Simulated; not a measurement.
Ru, one structure, two calculations

Cell: an entry of the Crystallography Open Database (COD), whose atoms a relaxation with PBE at fixed cell left in place.

```cif
data_structure
_symmetry_space_group_name_H-M 'P 1'
_symmetry_Int_Tables_number 1
_cell_length_a 2.7058
_cell_length_b 2.7058
_cell_length_c 4.2819
_cell_angle_alpha 90.000
_cell_angle_beta 90.000
_cell_angle_gamma 120.000
_cell_volume 27.15
loop_
_atom_site_label
_atom_site_type_symbol
_atom_site_fract_x
_atom_site_fract_y
_atom_site_fract_z
_atom_site_occupancy
Ru1 Ru 0.33333 0.66667 0.25000 1
Ru2 Ru 0.66667 0.33333 0.75000 1
```

Atoms are numbered from 1 in the order listed; like atoms form one site, named after its first atom.

First run. Method: Kohn–Sham DFT, PBE, plane waves and PAW, scalar-relativistic, 420 eV cutoff, Γ-centred 20×20×11 k-points, Fermi–Dirac smearing 0.05 eV.

| site | atom | V_zz (10²¹ V/m²) | η |
| --- | --- | --- | --- |
| Ru | 1 | -1.19 | 0.00 |

Second run. The same atoms and settings, except that the functional is LDA.

Problem. Given the first result, estimate the second.

Solution. 

| site | atom | V_zz | η | change of V_zz |
| --- | --- | --- | --- | --- |
| Ru | 1 | -1.28 | 0.00 | -0.09 |

The largest change of V_zz is on Ru, from -1.19 to -1.28.

The run finds no gap above 0.1 eV (a metal, or nearly one), so the gradients can move by 10 % or more with the k-mesh. Without spin–orbit coupling (the program notes it for Ru) the gradients can shift by some per cent, and by up to a factor of two, as the program warns.
For the first run: At this cell the principal stresses reach 5 GPa in size with PBE, which can matter for small gradients. With these PAW files V_zz is typically within 2 to 3 % of all-electron values, but misses above 10 % occur on Ru.
For the second run: At this cell the LDA pressure is -12 GPa, so with LDA the cell would shrink if it were relaxed.

Cost: of two timed runs behind this (inputs of 2 atoms), the shorter took 4.4 s of wall time and the longer 4.8 s, on one thread of Intel Xeon 6975P-C (Granite Rapids). Launch command: `dft run input.yaml --threads 1 --pin off --max-ram 3072MiB --backend cpu --events-out ev --progress --plain --runs-dir out`. The hosts were shared with other jobs. The program was a development build.
